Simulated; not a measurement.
Input:

Input:
```yaml
crystal:
  lattice:
    - [4.6664280687, 0.0, 0.0]
    - [0.0, 4.6664280687, 0.0]
    - [0.0, 0.0, 4.6664280687]
  atoms:
    - { symbol: Cs, position: [0.0, 0.0, 0.0] }
    - { symbol: I, position: [0.5, 0.5, 0.5] }
kpoints:
  mp_grid: { grid: [6, 6, 6] }
  band_path:
    path:
      - [[0.0, 0.0, 0.0], [0.0, 0.5, 0.0], [0.5, 0.5, 0.0], [0.0, 0.0, 0.0], [0.5, 0.5, 0.5], [0.0, 0.5, 0.0]]  # Γ-X-M-Γ-R-X
      - [[0.5, 0.5, 0.5], [0.5, 0.5, 0.0]]  # R-M
      - [VBM, CBM]
    npoints: 18
basis: { xc_grid: 2 }
hamiltonian:
  xc: pbe
  pseudopotentials: { kind: paw }
scf:
  n_extra_bands: 8
  convergence: { dr2_threshold: 0.0000000001 }
  occupations: { method: fixed }
checkpoint: { write: static.run }
output:
  forces: true
  stress: true
  eigenvalues: true
  cutoff_correction: 700 eV
  dos:
    e_range: [-15.0, 12.0]
    de: 0.05
    nscf_kmesh: { grid: [9, 9, 9] }
    projected: { site_lists: { cell: [Cs, I] } }
```

Output (shortened):

```
Pseudopotential: Cs, paw, valence charge 9
Pseudopotential: I, paw, valence charge 17
Functional definition: PBE
Crystal: 2 atoms, lattice volume = 101.614 Å³
Basis set: ecut = 420 eV, 1935 PW (Γ), exchange–correlation on 64×64×64 points (8 copies of the dense FFT grid, shifted against one another)
Bands: 21, of which v1, the nominal top of the filled ones, is band 13 counted from 1 (12 counted from 0)
Symmetry: 48 space group operations
Space group: Pm-3m (ITA 221), of the structure as read, at distance tolerance 4.7e-5 Å
k-points: 20 of 216
SCF iter   1: F=—  HF=-13186.752413 eV  |F-HF|=—  |Δ(HF+E_count)|=         —  Δρ=3.33e-4  dr2=7.35e-5  ethr=1.77e-3  ⟨swp⟩=6.7  Hψ=1893  notcnv=0  defer=114
preconditioner: auto → Resta (q_TF=auto, 2.174 Å⁻¹)
SCF iter   2: F=—  HF=-13186.752940 eV  |F-HF|=—  |Δ(HF+E_count)|=   5.27e-4  Δρ=2.06e-4  dr2=3.23e-5  ethr=2.83e-7  ⟨swp⟩=3.0  Hψ=1025  notcnv=0  defer=117
SCF iter   3: F=—  HF=-13186.753170 eV  |F-HF|=—  |Δ(HF+E_count)|=   2.30e-4  Δρ=7.06e-5  dr2=4.45e-6  ethr=1.24e-7  ⟨swp⟩=2.0  Hψ=677  notcnv=0  defer=115
SCF iter   4: F=—  HF=-13186.753173 eV  |F-HF|=—  |Δ(HF+E_count)|=   3.03e-6  Δρ=3.18e-5  dr2=4.23e-7  ethr=1.71e-8  ⟨swp⟩=2.0  Hψ=632  notcnv=0  defer=114
SCF iter   5: F=—  HF=-13186.753171 eV  |F-HF|=—  |Δ(HF+E_count)|=   1.27e-6  Δρ=6.20e-6  dr2=2.16e-8  ethr=1.63e-9  ⟨swp⟩=2.0  Hψ=632  notcnv=0  defer=109
SCF iter   6: F=—  HF=-13186.753171 eV  |F-HF|=—  |Δ(HF+E_count)|=   3.78e-8  Δρ=6.01e-7  dr2=3.34e-10  ethr=8.32e-11  ⟨swp⟩=3.0  Hψ=632  notcnv=0  defer=109
SCF iter   7: F=-13186.753171 eV  HF=-13186.753171 eV  |F-HF|=1.64e-11  |Δ(HF+E_count)|=  8.19e-10  Δρ=8.71e-8  dr2=6.08e-12  ethr=1.00e-12  ⟨swp⟩=12.8  Hψ=2794  notcnv=0
SCF 1 converged in 7 iterations: F = -13186.753171 eV  dr2 = 6.08e-12
NSCF: frozen V_eff on 20 k-points
NSCF: frozen V_eff on 20 k-points
NSCF: frozen V_eff on 20 k-points
NSCF: frozen V_eff on 18 k-points
NSCF: frozen V_eff on 8 k-points
NSCF: frozen V_eff on 8 k-points
NSCF: frozen V_eff on 8 k-points
NSCF: frozen V_eff on 8 k-points
NSCF: frozen V_eff on 3 k-points
NSCF: frozen V_eff on 129 k-points
NSCF: frozen V_eff on 35 k-points
SCF converged after 7 iterations
Free energy (F): -13186.753171 eV
Harris-Foulkes:  -13186.753171 eV  (|F-HF|=1.64e-11)
Internal energy: -13186.753171 eV  (E = F + TS)
E sigma→0 (E₀):  -13186.753171 eV
Estimated correction to a cutoff of 700 eV: -0.001083 eV
Fermi energy:    3.414799 eV
--- Per-component energies (eV) ---
  E_band       = -448.730751
  E_kinetic    = 331.074315
  E_local      = -2520.299638  (includes V_loc(G=0)·N_el)
  E_nonlocal   = -60.110216
  E_hartree    = 1247.358296
  E_xc         = -302.700798
  E_vxc        = -255.459174  (∫ρ·V_xc dr)
  E_paw        = -9883.725185  (= ΣΔE_a)
  E_vpaw       = -438.652595  (= ΣTr[D̂ρ^β])
  E_aug_tail   = -0.000010  (compensation charges beyond the density's cutoff)
  E_ewald      = -1998.349935
  E_smearing   =  0.000000  (= −TS)
  E_closure    = 0.000000  (closes the sum)
  Σ components = -13186.753171   (vs F -13186.753171, Δ=0.00e0)
  [band-id]    e_kinetic+e_local+e_nonlocal+2·e_hartree+e_vxc+e_vpaw+e_augmentation_tail = -448.730726   (vs E_band -448.730751, Δ=2.48e-5)
--- Forces (eV/Å), atoms counted from 1 ---
  atom   1  Cs     0.00000000     0.00000000     0.00000000
  atom   2  I      0.00000000     0.00000000     0.00000000
  max |Σ_I F_I| component: 0.0 eV/Å
--- Stress (GPa, compression-positive) ---
        0.000013       0.000000       0.000000
        0.000000       0.000013       0.000000
        0.000000       0.000000       0.000013
  P = ⅓ Tr σ = 0.0000 GPa (0.000 kbar)
--- Band table (eV; the first three rows and the last of 20) ---
  k-point 0: bands = ["-39.4281", "-39.4281", "-39.4281", "-39.4269", "-39.4269", "-17.0450", "-7.1431", "-3.7566", "-3.7566", "-3.7566", "3.3211", "3.3211", "3.3211", "7.1016", "7.6964", "7.6964", "11.0534", "11.0534", "11.0534", "13.4594", "13.4594"]
  k-point 1: bands = ["-39.4281", "-39.4281", "-39.4281", "-39.4269", "-39.4269", "-17.0404", "-7.1427", "-3.7928", "-3.7446", "-3.7446", "2.9058", "3.2944", "3.2944", "7.6536", "7.8516", "8.2253", "10.9649", "10.9649", "11.1666", "12.2423", "13.7925"]
  k-point 2: bands = ["-39.4282", "-39.4282", "-39.4281", "-39.4270", "-39.4269", "-17.0313", "-7.1436", "-3.8570", "-3.7202", "-3.7202", "2.2734", "3.2391", "3.2391", "8.2768", "8.7813", "9.3682", "10.8771", "10.9683", "10.9683", "11.4474", "12.8098"]
  k-point 19: bands = ["-39.4282", "-39.4282", "-39.4282", "-39.4268", "-39.4268", "-16.9941", "-6.9151", "-3.9665", "-3.9665", "-3.9665", "2.2655", "2.2655", "2.2655", "10.3990", "10.3990", "10.3990", "10.9917", "10.9917", "10.9917", "12.9075", "12.9075"]
```

Cost: roughly 10 core-seconds on shared cores.

The cell was relaxed with PBE under the symmetry of its start. Scalar-relativistic: spin–orbit coupling is off unless named, which matters more the heavier the elements.

Potentials: the later of the program's two PAW sets.

The program is a plane-wave DFT code.
